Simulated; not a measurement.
**Structures of CaInPt: which is lowest?**

Plane-wave DFT with scalar-relativistic PAW potentials, cutoff 420 eV, Γ-centred meshes chosen by cell and gap, Gaussian smearing with energies taken to zero width. Every cell was relaxed (cell and atoms) in a run of its own, within the symmetry of its start. Functional: PBE.

Relaxed structures (starts from databases or built by putting these elements on another compound's sites):
A. P4/nmm, 6 atoms in the computed cell, a = 4.499 Å, c = 7.177 Å; sites (symmetry × multiplicity) Ca 4mm × 2, In -4m2 × 2, Pt 4mm × 2; start: built
B. P4/nmm, 6 atoms in the computed cell, a = 4.742 Å, c = 6.807 Å; sites (symmetry × multiplicity) Ca 4mm × 2, In 4mm × 2, Pt -4m2 × 2; start: built

Question: Rank them by energy. Could pressure change the order?

Answer:
| structure | group | E − E(lowest) (meV/atom) | V (Å³/atom) | gap on mesh (eV) |
| --- | --- | --- | --- | --- |
| A | P4/nmm | 0.0 | 24.22 | 0.00 |
| B | P4/nmm | 51 | 25.51 | 0.00 |

A is lowest, 51 meV/atom under B. The lowest is also the densest of these, so pressure wouldn't bring one of the others in at first order. Other structures may lie lower than all of these, and vibrations aren't counted.

Spin-orbit coupling is left out, which matters for the bands of heavy elements.

Run times: of two timed runs behind this (PBE cell relaxation; inputs of 6 atoms), the shorter needed 2.8 min of wall time and the longer 3.5 min, on one thread of Arm Neoverse V2. Launch command: `dft run input.yaml --threads 1 --pin off --max-ram 2560MiB --backend cpu --events-out ev --progress --plain --runs-dir out`. The hosts were shared, and the program was a development build.
